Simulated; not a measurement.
The relaxed structure here is a generated cell of SiRu3: the first start was made by a random draw of sites in a space group, and the end was not matched to a known phase here, so it may be hypothetical.

A relaxed structure of SiRu3. Space group Pmm2 (No. 25). Computed with r2SCAN (plane waves to 500 eV, PAW, scalar-relativistic).

```xyz
8
Lattice="3.8106 0.0000 0.0000 0.0000 7.6296 0.0000 0.0000 0.0000 3.7526" Properties=species:S:1:pos:R:3 pbc="T T T"
Ru     1.9053     5.7326     3.5816
Ru     1.9053     1.8970     3.5816
Ru     0.0000     3.8148     3.5620
Ru     0.0000     0.0000     0.5372
Ru     1.9053     0.0000     2.1152
Ru     1.9053     3.8148     1.7124
Si     0.0000     5.5280     1.7313
Si     0.0000     2.1016     1.7313
```

| Item | Result |
|---|---|
| Volume per atom | 13.64 Å³ |
| Band gap | no gap (metallic) |
| Density of states at the Fermi level | about 1.2 states/eV/atom (0.05 eV Fermi–Dirac broadening, 12×6×12 k-mesh) |
| Shortest distances | Ru–Ru 2.40 Å; Ru–Si 2.42 Å; Si–Si 3.43 Å |
| k-mesh | 12×6×12 |

Band energies at high-symmetry points (eV from the Fermi level; labels of this space group; no spin-orbit coupling), from −5 eV up to 3.1 eV:

| point | energies |
|---|---|
| Γ | -4.91 -4.87 -4.83 -4.58 -3.33 -2.80 -2.71 -2.55 -2.21 -1.90 -1.58 -1.49 -1.19 -1.19 -0.68 -0.65 -0.02 0.09 0.12 0.57 0.89 1.15 1.83 2.13 2.24 2.31 2.59 |
| X | -4.86 -4.69 -3.79 -3.68 -3.51 -3.42 -2.93 -2.70 -2.69 -2.63 -2.63 -2.15 -2.08 -1.74 -1.40 -1.21 -0.98 -0.94 -0.89 -0.57 -0.55 -0.50 0.15 0.46 1.03 2.31 2.91 3.05 |
| S | -4.83 -4.53 -4.23 -4.15 -3.71 -3.26 -3.04 -2.79 -2.72 -2.71 -2.68 -2.31 -1.88 -1.65 -1.59 -1.06 -1.05 -0.60 -0.60 -0.49 -0.04 0.11 0.41 0.59 1.19 1.27 |
| Y | -4.86 -4.84 -4.71 -4.36 -4.14 -2.67 -2.60 -2.36 -2.25 -2.12 -2.04 -1.95 -1.08 -0.78 -0.70 -0.31 0.27 0.31 0.48 0.70 0.74 1.22 1.74 1.74 2.07 2.29 2.60 |
| Z | -5.00 -4.72 -4.65 -4.22 -4.19 -3.93 -3.76 -3.48 -3.24 -3.09 -2.83 -2.70 -2.46 -2.16 -1.91 -1.62 -1.55 -1.51 -1.40 -0.90 -0.85 -0.28 -0.02 0.00 0.05 0.53 0.77 2.13 |
| U | -4.38 -4.19 -3.84 -3.23 -3.16 -3.10 -3.04 -2.95 -2.56 -2.41 -2.34 -1.96 -1.93 -1.42 -1.38 -1.34 -1.28 -0.91 -0.86 -0.44 -0.15 0.05 0.38 0.47 0.80 1.65 1.69 2.23 2.66 |
| R | -4.90 -4.89 -4.67 -4.40 -4.22 -3.67 -3.53 -3.48 -3.20 -3.08 -2.46 -2.23 -2.21 -2.00 -1.96 -1.58 -1.32 -1.12 -0.87 -0.71 -0.58 -0.45 -0.05 0.13 0.20 0.47 1.23 1.29 2.38 2.58 2.67 2.91 |
| T | -4.72 -4.37 -4.23 -3.94 -3.81 -3.69 -3.15 -2.89 -2.86 -2.69 -2.64 -2.14 -2.02 -1.88 -1.58 -1.05 -0.89 -0.80 -0.48 -0.38 -0.23 0.07 0.39 0.50 0.88 1.62 |

The run was not spin-polarised, so magnetic states were not tried.

It was reached from a disturbed copy of a R32 (No. 155) cell, against which it lies -0.02 eV/atom.
